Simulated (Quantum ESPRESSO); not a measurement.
VBiO4, space group I4₁/amd (No. 141):

```
BiVO4
1.0
   -3.65076     3.65076     3.21904
    3.65076    -3.65076     3.21904
    3.65076     3.65076    -3.21904
V Bi O
2 2 8
Cartesian
  3.65076   0.00000   1.60952
  0.00000   0.00000   3.21904
  0.00000   0.00000   0.00000
  0.00000   3.65076   1.60952
  2.32531   3.65076   1.09911
  3.65076  -1.32544   2.70863
  1.32544   0.00000   4.31815
  3.65075   1.32544   2.70863
  2.32531   0.00000   0.51041
  0.00000   1.32544   2.11993
  4.97620   0.00000   0.51041
  3.65076   2.32531  -1.09911
```
The cell comes from the Materials Project (a computed structure). It is VBiO4 in I4₁/amd; whether this form has been observed was not checked. Stability against distortions was not tested. The run has no spin polarisation.

```csv
site,Wyckoff letter,site symmetry
V,b,-4m2
Bi,a,-4m2
O,h,m
```

Cores are frozen. Against all-electron runs on small test molecules, this scheme's |Vzz| missed by −2 to +6 % on O. V, Bi had no test against all-electron runs. Spin–orbit coupling is left out, a limit on Bi.

Question: Where does symmetry force the field gradient to vanish or to be axial, and what does PBE PAW (JTH datasets; density from pw.x of a modified build of Quantum ESPRESSO, gradients reconstructed from it by a script) give?

Answer: 
```
site                                by symmetry  Vzz (a.u.)   η_Q
----  -----------------------------------------  ----------  ----
V     axial, η = 0 (an axis of order 3 or more)      -0.360  0.00
Bi    axial, η = 0 (an axis of order 3 or more)       0.872  0.00
O                                     η is free      -0.345  0.47
```
